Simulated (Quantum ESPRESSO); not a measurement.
## Quadrupole interaction in NaB3H8

```xyz
24
Lattice="4.7139 0.0000 0.0000 0.0000 8.4318 0.0000 0.0000 0.0000 5.9841" Properties=species:S:1:pos:R:3 pbc="T T T"
Na     2.3569     4.2159     5.6835
Na     0.0000     0.0000     0.3006
B      0.0000     4.2159     2.9313
B      2.3569     0.0000     3.0529
B      2.3569     7.5412     4.5934
B      2.3569     0.8906     4.5934
B      0.0000     5.1065     1.3908
B      0.0000     3.3253     1.3908
H      2.3569     7.0372     3.4290
H      2.3569     1.3946     3.4290
H      0.0000     5.6105     2.5551
H      0.0000     2.8213     2.5551
H      3.6875     4.2159     3.5763
H      1.0264     4.2159     3.5763
H      1.3306     0.0000     2.4078
H      3.3833     0.0000     2.4078
H      1.0175     5.5883     0.9364
H      3.6964     2.8435     0.9364
H      3.3744     7.0593     5.0477
H      1.3395     1.3724     5.0477
H      1.3395     7.0593     5.0477
H      3.3744     1.3724     5.0477
H      3.6964     5.5883     0.9364
H      1.0175     2.8435     0.9364
```
The geometry is a computed Materials Project entry, not a measured one. It is NaB3H8 in Pmmn; whether this form has been observed was not checked. Stability against distortions was not tested. Forces on the atoms reach 0.17 eV/Å at this level.

Convention: |Vzz| is the largest principal value, η_Q = (Vxx − Vyy)/Vzz, |C_Q| = |eQVzz/h|. Cores are frozen. Against all-electron runs on small test molecules, this scheme's |Vzz| missed by +19 % on B, −3 to +1 % on H. Na had no test against all-electron runs.

Quadrupole moments taken as inputs (sizes, barn, from the tables of PySCF and pymatgen): ²³Na 0.104, ¹¹B 0.0406, ²H 0.00286.

Q: What do the calculations give at each independent site (field gradients by a PBE PAW density (pw.x of a modified build of Quantum ESPRESSO, JTH datasets) with the all-electron reconstruction of Petrilli and co-workers, 30 Ha, k-mesh 5×3×4 through Γ)?

A: 
| site | site symmetry | Vzz (10²¹ V/m²) | η_Q | ∣C_Q∣ (MHz) |
|---|---|---|---|---|
| Na (atoms 1, 2) | mm2 | -0.29 | 0.50 | 0.72 (²³Na) |
| B1 (atoms 3, 4) | mm2 | 2.16 | 0.64 | 2.12 (¹¹B) |
| B2 (atoms 5, 6, 7, 8) | m | 1.10 | 0.37 | 1.08 (¹¹B) |
| H1 (atoms 9, 10, 11, 12) | m | 1.19 | 0.81 | 0.082 (²H) |
| H2 (atoms 13, 14, 15, 16) | m | 1.93 | 0.02 | 0.13 (²H) |
| H3 (atoms 17, 18, 19, 20, 21, 22, …) | 1 | 1.85 | 0.04 | 0.13 (²H) |
